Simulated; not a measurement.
Data:

ReW:
```xyz
2
Lattice="3.1184 0.0000 0.0000 0.0000 3.1184 0.0000 0.0000 0.0000 3.1184" Properties=species:S:1:pos:R:3 pbc="T T T"
W      0.0000     0.0000     0.0000
Re     1.5592     1.5592     1.5592
```

This is the PBEsol-relaxed structure.

Question: All from the unnamed program at the PBEsol level (PAW), unless another level is named. Give the formation energy from the elements (no fitted shifts).

Answer: 0.10 eV/atom.

Question: Predict the density of states at the Fermi level.

Answer: 0.87 states/eV per atom (mean over ±0.08 eV).

Question: Give the gap with spin–orbit coupling.

Answer: none (metallic).

Space group Pm-3m (CsCl type). The cell is a constructed one: a structure type filled with these elements; neither database checked (COD, Materials Project) lists it. Its standing as an ambient phase is unchecked. The cell was relaxed with PBEsol under the symmetry of its start; of distortions, only those at the zone centre were tested. No spin polarisation was allowed. The references are the lowest solids computed at this level, not always the standard phases. Scalar-relativistic: spin–orbit coupling is off unless named, which matters more the heavier the elements.

Potentials: the earlier of the program's two PAW sets. The files were generated under PBE; for other functionals the program regenerates the frozen cores, and for LDA and PBEsol the local potential too.
